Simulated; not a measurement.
Relaxed-ion elastic tensor of FeCo (CsCl type, Pm-3m) in GPa (Voigt order), DFT-r²SCAN with PAW potentials; density 8.33 g/cm³, 11.43 Å³ per atom.

```json
[
 {"": "1", "1": "310", "2": "144", "3": "144", "4": "0.0", "5": "0.0", "6": "0.0"},
 {"": "2", "1": "144", "2": "310", "3": "144", "4": "0.0", "5": "0.0", "6": "0.0"},
 {"": "3", "1": "144", "2": "144", "3": "310", "4": "0.0", "5": "0.0", "6": "0.0"},
 {"": "4", "1": "0.0", "2": "0.0", "3": "0.0", "4": "150", "5": "0.0", "6": "0.0"},
 {"": "5", "1": "0.0", "2": "0.0", "3": "0.0", "4": "0.0", "5": "150", "6": "0.0"},
 {"": "6", "1": "0.0", "2": "0.0", "3": "0.0", "4": "0.0", "5": "0.0", "6": "150"}
]
```

Problem. Is the crystal mechanically stable?

Solution. Yes: the smallest eigenvalue of C is 150 GPa.

Problem. Work out the Voigt, Reuss and Hill averages.

Solution. K_V = 199, K_R = 199, K_H = 199; G_V = 123, G_R = 114, G_H = 118 GPa.

Problem. Give Young's modulus, Poisson's ratio, Pugh's ratio and the universal anisotropy index.

Solution. E = 9KG/(3K + G) = 297 GPa; ν = 0.25; K/G = 1.68 (near the Pugh limit of 1.75, no verdict); A_U = 5G_V/G_R + K_V/K_R − 6 = 0.44.

Problem. Estimate the sound speeds and the Debye temperature.

Solution. v_l = √((K + 4G/3)/ρ) = 6550 m/s, v_t = √(G/ρ) = 3770 m/s, mean 4190 m/s; Θ = (h/k)(3n/4πV)^(1/3) v_m = 553 K.

Problem. Give the Zener ratio and Young's modulus along [100], [110] and [111].

Solution. A = 2C44/(C11 − C12) = 1.81; 1/E = S11 − 2(S11 − S12 − S44/2)Γ with Γ = 0, 1/4, 1/3 gives 219, 310, 360 GPa.

Problem. Solve the Christoffel equation for the three sound speeds along [100], [110], [111].

Solution. Eigenvalues of C_ijkl n_j n_l equal ρv². In km/s, slowest first: [100] 4.25, 4.25, 6.10; [110] 3.16, 4.25, 6.73; [111] 3.56, 3.56, 6.92.

The r²SCAN relaxation kept the symmetry of its start. Magnetic state: ferromagnetic, chosen from 5 collinear starts compared on coarse meshes (ties went to the first, and starts can fall back to one state), not a proven ground state. Textbook magnetic order: ferromagnetic. Other orbital occupations within this spin state were not tried. As this level gives no gap, shear constants depend on the k-mesh and smearing (Fermi–Dirac, 0.1 eV here).

Potentials: the later of the program's two PAW sets.
